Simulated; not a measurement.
A starting guess for CsBr:

```
CELL_PARAMETERS angstrom
      4.28600     0.00000     0.00000
      0.00000     4.28600     0.00000
      0.00000     0.00000     4.28600
ATOMIC_POSITIONS crystal
  Cs 0.00000 0.00000 0.00000
  Br 0.50000 0.50000 0.50000
```

Task: What pressure does LDA (plane waves, PAW) find here?

Result: -1.7 GPa.

Task: Cell and atoms are relaxed under the start's symmetry. What changes?

Result: The volume shrinks by 9.9 % and the energy changes by -23 meV/atom; space group Pm-3m. Structure at the end of this first relaxation, on a coarse k-mesh:
```
CELL_PARAMETERS angstrom
      4.13902     0.00000     0.00000
      0.00000     4.13902     0.00000
      0.00000     0.00000     4.13902
ATOMIC_POSITIONS crystal
  Cs 0.00000 0.00000 0.00000
  Br 0.50000 0.50000 0.50000
```

The cell was relaxed with LDA under the symmetry of its start. Spin–orbit coupling is left out wherever it is not named.

Potentials: the later of the program's two PAW sets.
